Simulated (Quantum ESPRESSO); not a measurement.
Electric field gradients in MgF2 (changed cell)

```xyz
6
Lattice="4.6904 0.0000 0.0000 0.0000 4.7823 0.0000 0.0000 0.0000 3.0305" Properties=species:S:1:pos:R:3 pbc="T T T"
Mg     2.3452     2.3911     1.5152
Mg     0.0000     0.0000     0.0000
F      3.7496     0.9324     1.5152
F      0.9408     3.8499     1.5152
F      1.4044     1.4587     0.0000
F      3.2860     3.3236     0.0000
```
The cell was made here from a computed Materials Project entry: strained by -2 % along the third axis of the standard frame and by +1 % across it, atoms relaxed (PBE without dispersion, pw.x of a modified build of Quantum ESPRESSO, symmetry kept). The parent is MgF2 in Pnnm; whether this form has been observed was not checked. Stability against distortions was not tested.

Principal values are ordered |Vxx| ≤ |Vyy| ≤ |Vzz|, η = (Vxx − Vyy)/Vzz, and C_Q = eQVzz/h is given by its size. Cores are frozen. Against all-electron runs on small test molecules, this scheme's |Vzz| missed by −6 to +4 % (−29 % in KF) on F. Mg had no test against all-electron runs.

Quadrupole moments taken as inputs (sizes, barn, from the tables of PySCF and pymatgen): ²⁵Mg 0.199.

Q: What do the calculations give at each independent site (field gradients by PBE PAW (JTH datasets; density from pw.x of Quantum ESPRESSO, gradients reconstructed from it by a script), 22.5 Ha, k-mesh 5×5×7 through Γ)?

A: 
| site | site symmetry | Vzz (a.u.) | η_Q | ∣C_Q∣ (MHz) |
|---|---|---|---|---|
| Mg (atoms 1, 2) | 2/m | -0.055 | 0.63 | 2.58 (²⁵Mg) |
| F (atoms 3, 4, 5, 6) | m | -0.531 | 0.49 | – |
